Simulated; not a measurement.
**SrLiSbS3: do the settings matter for the field gradients?**

Cell: a measured structure from the Crystallography Open Database (COD).

Space group P2_1/c (No. 14); a = 5.9300, b = 12.3260, c = 7.9410 Å, β = 90.31°.

| site | Wyckoff | site symmetry | x | y | z |
| --- | --- | --- | --- | --- | --- |
| Li | 4e | 1 | 0.2535 | 0.7363 | 0.3642 |
| Sr | 4e | 1 | 0.7548 | 0.5769 | 0.1530 |
| Sb | 4e | 1 | 0.7347 | 0.9089 | 0.1509 |
| S13 | 4e | 1 | 0.3310 | 0.8799 | 0.1362 |
| S17 | 4e | 1 | 0.8126 | 0.7713 | 0.3669 |
| S21 | 4e | 1 | 0.7418 | 0.0666 | 0.3455 |

One atom of each set is listed.

Reference run. Level of theory: DFT, PBE, plane waves and PAW, scalar-relativistic, 420 eV cutoff, Γ-centred 5×3×4 k-points, Fermi–Dirac smearing 0.02 eV.

**Question.** The input is changed as follows: `scf.eigensolver.kind`: not typed → davidson; `crystal.symmetry`: not typed → {detect: false}; `total_charge`: not typed → 1. What happens to V_zz (10²¹ V/m²) and η?

**Answer.** 

```json
{"site": "Li", "V_zz reference": "-0.11", "η reference": "0.46", "V_zz changed": "-0.10", "η changed": "0.44"}
{"site": "Sr", "V_zz reference": "-3.08", "η reference": "0.46", "V_zz changed": "-3.09", "η changed": "0.51"}
{"site": "Sb", "V_zz reference": "-21.8", "η reference": "0.32", "V_zz changed": "-17.25", "η changed": "0.34"}
{"site": "S13", "V_zz reference": "13.43", "η reference": "0.05", "V_zz changed": "13.37", "η changed": "0.22"}
{"site": "S17", "V_zz reference": "13.19", "η reference": "0.07", "V_zz changed": "14.62", "η changed": "0.17"}
{"site": "S21", "V_zz reference": "11.94", "η reference": "0.05", "V_zz changed": "13.19", "η changed": "0.02"}
```

The largest change of V_zz is on Sb, from -21.8 to -17.25. In per cent, |V_zz| changes by 0 on Sr, -21 on Sb, 0 to +11 on S (all sites that start above 2). Where |V_zz| stays above 0.1, η moves most on S13, from 0.05 to 0.22. The changed cell holds a charge of +1 on a uniform background, so it isn't the neutral crystal. It has an odd number of electrons and no spin polarisation, so the extra carrier is shared by both spins and spread out, where a real one carries spin and can localise. The gap no longer holds the Fermi energy in the changed run, so its gradients also hang on the k-mesh and the smearing. SCF iterations: 7 and 9.

On the reference run: The largest force is 0.5 eV/Å, so the atoms aren't at the calculated equilibrium and relaxing them would move these values. Without spin–orbit coupling (the program notes it for Sb and Sr) the gradients can shift by some per cent, and by up to a factor of two, as the program warns. With these PAW files V_zz is typically within 2 to 3 % of all-electron values, but misses above 10 % occur on Li, Sb.

Cost: of two timed runs behind this (inputs of 24 atoms), the shorter took 2.7 min of wall time and the longer 9.9 min, on one thread of Arm Neoverse V1. Launch command: `dft run input.yaml --threads 1 --pin off --max-ram 3072MiB --backend cpu --events-out ev --progress --plain --runs-dir out`. The hosts were shared, so the times are rough. The program was a development build.
